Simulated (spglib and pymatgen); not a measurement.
Space group P6₃/mmc (No. 194); a = b = 3.4766 Å, c = 13.4184 Å, α = β = 90.00°, γ = 120.00°

| atom | site | symmetry | x | y | z |
|---|---|---|---|---|---|
| Ta | 2b | -6m2 | 0.0000 | 0.0000 | 0.2500 |
| Se | 4f | 3m. | 0.3333 | 0.6667 | 0.1259 |

### Question
Do the factor-group analysis of the Γ-point phonons.

### Answer
Point group 6/mmm, 6 atoms in the primitive cell, 18 modes. Γ = A1g + 2B1g + E1g + 2E2g + 2A2u + B2u + 2E1u + E2u. Acoustic: A2u + E1u. IR active: A2u + E1u. Raman active: A1g + E1g + 2E2g. Silent: 2B1g + B2u + E2u. (Labels as in phonopy's character tables, standard setting.)

Structure: Materials Project mp-500, relaxed with DFT. (spglib and pymatgen; tolerance 0.01 Å.)
